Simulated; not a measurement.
Task: Each is relaxed and computed with an electronic-structure code at the PBEsol level (PAW). Which is the only metal?
(A) AlBN2, chalcopyrite
(B) NbB2, MoSi2 or CaC2 type
(C) B4C, Cm (Pearson symbol mS30)
(D) B2O3, P3_121 (B on 6c, O on 6c, O on 3a)

Result: B, NbB2, MoSi2 or CaC2 type. NbB2: metal; AlBN2: gap 2.69 eV (direct); B4C: gap 2.82 eV (indirect); B2O3: gap 6.37 eV (indirect). Constructed cells (a structure type filled with these elements, in neither database checked): NbB2, MoSi2 or CaC2 type. Typed or built starts, not in the databases checked: AlBN2, chalcopyrite. Standing as an ambient phase not checked: B4C, Cm (Pearson symbol mS30); B2O3, P3_121 (B on 6c, O on 6c, O on 3a). All cells were relaxed under the symmetry of their starts (and spin orders); stability against distortions was not tested throughout. Rows with no word on spin ran without spin polarisation. Scalar-relativistic: spin–orbit coupling is off unless named, which matters more the heavier the elements.

Potentials: the earlier of the program's two PAW sets. The files were generated under PBE; for other functionals the program regenerates the frozen cores, and for LDA and PBEsol the local potential too.
